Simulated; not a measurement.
**Polymorphs of PtS₂**

6 relaxations of PtS2 ended in 3 distinct structures. Calculation: PBEsol-D3(BJ) (plane waves to 420 eV, PAW, scalar-relativistic).

```csv
#,space group,Pearson,type,E − E(lowest) (eV/atom),V (Å³/atom),coordination,runs ending here
1,P-3m1,hP3,CdI2 type,0.00,16.04,"Pt 6 (octahedral), S 3 (trigonal pyramidal)",3
2,R3m,hR3,–,0.52,16.11,–,1
3,P6₃/mmc,hP6,–,0.55,16.40,–,2
```

Coordination numbers (neighbours up to the widest gap in distance over summed covalent radii, below 1.35; n+m marks a second, longer set; metal–metal contacts left out). All are gapless at this level. Real PtS₂ (P-3m1) is a semiconductor with clearly wider-spaced layers: this level pulls the layers much too close together, so c comes out far too short. P-3m1, hP3, CdI2 type is the lowest of the structures calculated here.

PtS$_{2}$ is modelled in the trigonal space group P-3m1 (No. 164), the CdI2 type structure, Pearson symbol hP3. Lattice parameters: a = b = 3.5593 Å, c = 4.3847 Å, α = β = 90.00°, γ = 120.00°. Pt on 1a is coordinated by 6 S at 2.374 Å (octahedral). S on 2d sees 3 Pt at 2.374 Å (trigonal pyramidal). (Neighbours: up to the widest gap in distance over summed covalent radii, below 1.35, at either atom; cation-cation and far metal-metal contacts left out.)

Each run could gain symmetry but not lose that of its start, so entries can be saddle points. From databases, or of a type measured for this composition: P-3m1, hP3, CdI2 type; the others are generated cells (placed on structure types, drawn at random, substituted or restacked) that were not matched to a known phase here. Static energies at zero pressure. Each cell has its own k-point mesh; energy differences are given only to the digits this allows. No spin polarisation in the result.
